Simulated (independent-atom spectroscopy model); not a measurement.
## Gd₃Te₂NO: electron backscattering and penetration

Material: Gd₃Te₂NO, density 7.382 g/cm³ (from a DFT-relaxed cell). Monte Carlo simulation with 6000 electron tracks, free-atom Dirac elastic cross sections and the Joy-Luo stopping power; no straggling, secondaries or channelling.

Beam tilt 30° from the normal.

```
beam (keV)  backscatter coefficient  mean exit energy / beam energy  depth holding 99 % of tracks (nm)  median deposition depth (nm)  radius holding 90 % of exits (nm)
         7                     0.45                            0.75                                250                            70                                130
        10                     0.44                            0.76                                430                           120                                240
        20                     0.46                            0.77                               1300                           360                                700
```

Run: 1.2 s of CPU time on 1 thread of Intel(R) Xeon(R) Processor @ 2.60GHz (shared host), peak memory 0.87 GiB.
